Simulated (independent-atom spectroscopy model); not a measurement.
# Ba₃Mn₂RuO₉: ion backscattering

Material: Ba₃Mn₂RuO₉, density 5.939 g/cm³ (from a DFT-relaxed cell). Simulated ion backscattering from a thin film (Rutherford cross sections with L'Ecuyer screening, mean atomic weights, no energy loss or resonances); ideal resolution, and atoms about as light as the ion give no peak.

Conditions: 0.1 MeV ¹H ions, scattering angle 150°.

```
energy (keV)  assignment  relative intensity  kinematic factor  cross section (b/sr)
        79.0           O                 6.7            0.7903                  9.38
        93.4          Mn                14.3            0.9339                  89.6
        96.3          Ru                21.2            0.9635                   266
        97.3          Ba               100.0            0.9730                   417
```

Question: How do the shares of the listed intensity compare with the atomic fractions?

Answer: Ba: 70.3 % of the intensity, 20.0 % of the atoms; Ru: 14.9 % of the intensity, 6.7 % of the atoms; Mn: 10.1 % of the intensity, 13.3 % of the atoms; O: 4.7 % of the intensity, 60.0 % of the atoms. The Rutherford cross section grows roughly as Z².
